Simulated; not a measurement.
Relaxed ZrS2 (CdI2 type):

```
ZrS2
1.0
    3.63510     0.00000     0.00000
   -1.81755     3.14809     0.00000
    0.00000     0.00000     5.71982
Zr S
1 2
Cartesian
  0.00000   0.00000   0.00000
  0.00000   2.09873   1.46048
  1.81755   1.04936   4.25934
```

In this cell atom 1 (Zr, nearest neighbour S at 2.557 Å; its periodic images, 3.6 Å or more away, move with it) is moved by s along Cartesian x, unit vector (1.000, 0.000, 0.000); all other atoms and the cell stay fixed.

All values below come from PBE-D3(BJ) (plane waves to 420 eV, PAW, scalar-relativistic). k mesh 8×8×5 (Γ-centred), Fermi-Dirac smearing 0.05 eV. F∥ is the force on the atom along that direction. The PAW data are the program's earlier set. ZrS2 is run without spin polarisation. ZrS2 was relaxed with its symmetry unable to fall.

| s (Å) | F∥ (eV/Å) |
|---|---|
| -0.510 | 4.565 |
| -0.408 | 3.082 |
| -0.306 | 1.871 |
| -0.204 | 0.975 |
| -0.102 | 0.383 |
| 0.000 | 0.000 |
| 0.102 | -0.383 |
| 0.204 | -0.975 |
| 0.306 | -1.871 |
| 0.408 | -3.082 |
| 0.510 | -4.565 |

Question: What is the force constant k = d²E/ds² of this move at s = 0?

Answer: 3.41 eV/Å². The forces along the line at the two nearest points give (0.383 − (-0.383)) / (2·0.102) = 3.75 eV/Å²; the next pair corrects for the finite step.

(For displaced atoms, the force is minus the slope of the energy, and its curvature is a force constant, which sets phonon frequencies.)
